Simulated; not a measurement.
In the unnamed program at the PBE level (PAW), ZrO₂ in the monoclinic phase (P2_1/c; Zr on 4e, O on 4e, O on 4e) relaxes to a = 5.189 Å, b = 5.242 Å, c = 5.379 Å, β = 99.7°. Its formation energy from the elements is -3.40 eV/atom, with no fitted shifts.

The Kohn–Sham gap is 3.66 eV (indirect). Gap from PBE with spin–orbit coupling: 3.66 eV.

Symmetry was held in the PBE relaxation. No spin polarisation was allowed. The references are the lowest solids computed at this level, not always the standard phases (solids in place of the gases). Scalar-relativistic: spin–orbit coupling is off unless named, which matters more the heavier the elements.

Potentials: the earlier of the program's two PAW sets.
